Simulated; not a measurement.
In2SbAs:
```
CELL_PARAMETERS angstrom
      2.20586     1.27355     7.21574
     -2.20586     1.27355     7.21574
      0.00000    -2.54711     7.21574
ATOMIC_POSITIONS crystal
  In 0.00492 0.00492 0.00492
  In 0.49535 0.49535 0.49535
  Sb 0.62430 0.62430 0.62430
  As 0.12544 0.12544 0.12544
```

Relaxed with LDA. Special points in fractions of this cell's reciprocal vectors: Γ (0.000, 0.000, 0.000); T (0.500, 0.500, 0.500); H2 (0.813, 0.187, 0.500); H0 (0.500, -0.187, 0.187); L (0.500, 0.000, 0.000); S0 (0.344, -0.344, 0.000); S2 (0.656, 0.000, 0.344); F (0.500, 0.000, 0.500).

List the band energies nearest the Fermi level at these points for LDA (plane waves, PAW).

In eV from the Fermi level; about four levels below and three above (degenerate sets whole), none deeper than 8.9 eV; points with the same levels are listed once.

```csv
k,below,above
Γ,-1.33 -1.33 -0.92 -0.22,0.02 0.02 0.87
T,-1.18 -1.18 -0.32 -0.32,0.16 1.45 3.85 3.85
H2,-3.50 -3.19 -2.15 -1.89,1.89 2.02 3.81
L,-3.01 -2.88 -2.25 -1.61,1.43 2.04 3.54
S0,-3.59 -3.15 -2.23 -1.89,1.71 2.65 3.49
F,-2.57 -2.52 -1.18 -1.09,0.36 1.20 1.41
```

Space group R3m. The workflow started from a Materials Project entry (that database holds measured and hypothetical structures alike); the Crystallography Open Database copy checked does not list it. Whether it is the stable phase at ambient conditions was not checked. The LDA relaxation kept the symmetry of its start; of distortions, only those at the zone centre were tested. A small band overlap can be real or an error of a semilocal functional. The Fermi level of a semimetal is unsure by some 0.05 eV on such meshes. Spin–orbit coupling is left out wherever it is not named.

Potentials: the later of the program's two PAW sets.
